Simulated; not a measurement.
## How the vibrations of AgAu₃ change with volume

These are results of an electronic-structure code, DFT PBE, scalar-relativistic, plane waves, PAW, not measurements. Settings: 420 eV plane-wave cutoff, Γ-centred 10×10×10 mesh, Fermi-Dirac smearing of 0.15 eV. No spin polarisation. Phonons by linear response, acoustic sum rule imposed.

Equilibrium structure at this level:
```
CELL_PARAMETERS angstrom
4.15194 0.00000 0.00000
0.00000 4.15194 0.00000
0.00000 0.00000 4.15194
ATOMIC_POSITIONS crystal
Ag 0.50000 0.50000 0.50000
Au 0.50000 0.00000 0.00000
Au 0.00000 0.50000 0.00000
Au 0.00000 0.00000 0.50000
```

In a metal, frequencies depend on the k mesh and the smearing, soft modes most. Spin–orbit coupling is left out, which can shift energies with elements as heavy as these.

Linear response on a 2×2×2 q mesh; q in fractions of the reciprocal vectors.

Question: Give the frequencies (cm⁻¹) at the three volumes and the mode Grüneisen parameters.

Answer:
```
                q  0.98 V    V  1.02 V     γ  degeneracy
   0.00 0.00 0.00      84   79      75  3.07           3
   0.00 0.00 0.00      96   90      84  3.20           3
   0.00 0.00 0.00     152  143     135  2.92           3
  0.00 0.00 -0.50      56   52      49  3.33           2
  0.00 0.00 -0.50      62   58      54  3.48           2
  0.00 0.00 -0.50      80   74      69  3.56           1
  0.00 0.00 -0.50      91   85      79  3.44           1
  0.00 0.00 -0.50     103   97      92  2.81           1
  0.00 0.00 -0.50     113  106      99  3.34           2
  0.00 0.00 -0.50     125  119     112  2.76           1
  0.00 0.00 -0.50     130  123     115  3.04           2
 0.00 -0.50 -0.50      57   53      50  3.19           1
 0.00 -0.50 -0.50      58   56      53  2.00           1
 0.00 -0.50 -0.50      61   57      54  2.93           2
 0.00 -0.50 -0.50      82   76      71  3.69           2
 0.00 -0.50 -0.50      85   79      73  3.90           1
 0.00 -0.50 -0.50     115  108     101  3.05           1
 0.00 -0.50 -0.50     120  112     106  3.12           1
 0.00 -0.50 -0.50     126  119     111  3.05           1
 0.00 -0.50 -0.50     140  132     125  2.87           2
-0.50 -0.50 -0.50      60   57      53  2.92           2
-0.50 -0.50 -0.50      61   59      56  1.90           3
-0.50 -0.50 -0.50      64   60      57  3.12           3
-0.50 -0.50 -0.50     148  140     132  3.00           1
-0.50 -0.50 -0.50     157  148     140  2.92           3
```

Question: What pressures hold the two strained cells, and what bulk modulus follows?

Answer: 2.72 GPa at 0.98 V and -2.35 GPa at 1.02 V, so B = −dP/d ln V ≈ 127 GPa.

Cost: 6 runs of about 70 core-minutes in all, on Arm Neoverse V1 (shared hosts).